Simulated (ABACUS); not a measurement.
Consider a self-consistent single point of Al (Fm-3m, 4 atoms in the cell; from Materials Project mp-134, changed as shown).

```xyz
4
Lattice="3.9463 0.0000 0.0000 0.0000 3.9463 0.0000 0.0000 0.0000 3.9463" Properties=species:S:1:pos:R:3 pbc="T T T"
Al     0.0000     0.0000     0.0000
Al     0.0000     1.9731     1.9731
Al     1.9731     0.0000     1.9731
Al     1.9731     1.9731     0.0000
```

Level of theory: LDA (PW92), PseudoDojo 0.4 standard norm-conserving LDA (tails mended) pseudopotentials (plane waves; ABACUS).

ABACUS settings:

* **KPT**: Gamma 12 12 12 0 0 0
* **basis_type**: pw
* **dft_functional**: PWLDA
* **ecutwfc**: 44 Ry
* **smearing_method**: fd
* **smearing_sigma**: 0.00734986 Ry
* **potentials**: PseudoDojo 0.4 standard norm-conserving LDA (tails mended)
* **symmetry**: 1
* **symmetry_prec**: 1e-05
* **ks_solver**: dav_subspace
* **scf_nmax**: 100
* **scf_thr**: 1.0e-09 Ry
* **mixing_type**: broyden

Results:

- Number of valence electrons = 12
- Number of bands = 16
- Number of k-points after the program's reduction = 84
- Number of plane waves (most at a k-point) = 2064
- Number of SCF iterations = 6
- FFT grid = 32 × 32 × 32
- Free energy E − TS = -257.2299 eV
- Fermi level (on the code's own zero) = 8.44 eV
- Pressure = 2.18 GPa

Stress (GPa, positive for compression):
```
2.18  0.00  0.00
0.00  2.18  0.00
0.00  0.00  2.18
```

For comparison: a first run was changed to give this one (lattice scaled by 0.98), and from it to this one the free energy goes down by 2.5 meV/atom and the pressure goes from -2.76 to 2.18 GPa.

The structure comes from a collection of computed structures, made at another level of theory; the collection holds predicted forms beside known ones. Its lattice was then scaled.

Cost on one core: very roughly 12 core-seconds.

“Tails mended”: in these copies of the files the far tail of each local potential was reset to the Coulomb form.
